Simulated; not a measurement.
A starting guess for YB3C3:

```xyz
14
Lattice="4.8400 0.0000 0.0000 0.0000 4.8400 0.0000 0.0000 0.0000 4.8400" Properties=species:S:1:pos:R:3 pbc="T T T"
Y      0.0000     0.0000     0.0000
Y      2.4200     2.4200     2.4200
B      1.2100     2.4200     0.0000
B      3.6300     2.4200     0.0000
B      0.0000     1.2100     2.4200
B      0.0000     3.6300     2.4200
B      2.4200     0.0000     1.2100
B      2.4200     0.0000     3.6300
C      1.2100     0.0000     2.4200
C      3.6300     0.0000     2.4200
C      2.4200     1.2100     0.0000
C      2.4200     3.6300     0.0000
C      0.0000     2.4200     1.2100
C      0.0000     2.4200     3.6300
```

### Question
What pressure does PBE in a plane-wave PAW code find here?

### Answer
-5.2 GPa.

### Question
Cell and atoms are relaxed under the start's symmetry. What changes?

### Answer
The volume shrinks by 2.1 % and the energy changes by -3 meV/atom; space group Pm-3n. Structure at the end of this first relaxation, on a coarse k-mesh:
```xyz
14
Lattice="4.8061 0.0000 0.0000 0.0000 4.8061 0.0000 0.0000 0.0000 4.8061" Properties=species:S:1:pos:R:3 pbc="T T T"
Y      0.0000     0.0000     0.0000
Y      2.4031     2.4031     2.4031
B      1.2015     2.4031     0.0000
B      3.6046     2.4031     0.0000
B      0.0000     1.2015     2.4031
B      0.0000     3.6046     2.4031
B      2.4031     0.0000     1.2015
B      2.4031     0.0000     3.6046
C      1.2015     0.0000     2.4031
C      3.6046     0.0000     2.4031
C      2.4031     1.2015     0.0000
C      2.4031     3.6046     0.0000
C      0.0000     2.4031     1.2015
C      0.0000     2.4031     3.6046
```

The start of the workflow was typed in or built on a structure type; neither database checked (COD, Materials Project) lists it. Whether it is the stable phase at ambient conditions was not checked. The cell was relaxed with PBE under the symmetry of its start; whether a distortion lowers the energy is not shown. The run is not spin-polarised.

Potentials: the earlier of the program's two PAW sets.
